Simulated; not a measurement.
AlPd (CsCl type, Pm-3m) at seven volumes, DFT-PBEsol with PAW potentials, scaled uniformly. One row is withheld.

```json
[
 {"V (Å³/atom)": "12.805", "P (GPa)": "20.03"},
 {"V (Å³/atom)": "13.227", "P (GPa)": "?"},
 {"V (Å³/atom)": "13.649", "P (GPa)": "5.57"},
 {"V (Å³/atom)": "14.071", "P (GPa)": "0.00"},
 {"V (Å³/atom)": "14.493", "P (GPa)": "-4.70"},
 {"V (Å³/atom)": "14.915", "P (GPa)": "-8.67"},
 {"V (Å³/atom)": "15.337", "P (GPa)": "-12.01"}
]
```

Problem. Fit the shown pressures and predict the withheld one.

Solution. P = (3/2)B₀(x^(7/2) − x^(5/2))[1 + (3/4)(B′ − 4)(x − 1)] with x = (V₀/V)^(2/3). Least squares on the six rows gives V₀ = 14.071 Å³/atom, B₀ = 170 GPa, B′ = 4.67. At V = 13.227, x = 1.0421 and P = 12.15 GPa. The run itself gave 12.18 GPa.

The start of the workflow was typed in or built on a structure type; the Crystallography Open Database copy checked does not list it. Whether it is the stable phase at ambient conditions was not checked. The cell was relaxed with PBEsol under the symmetry of its start; of distortions, only those at the zone centre were tested. No spin polarisation was allowed.

Potentials: the earlier of the program's two PAW sets. The files were generated under PBE; for other functionals the program regenerates the frozen cores, and for LDA and PBEsol the local potential too.
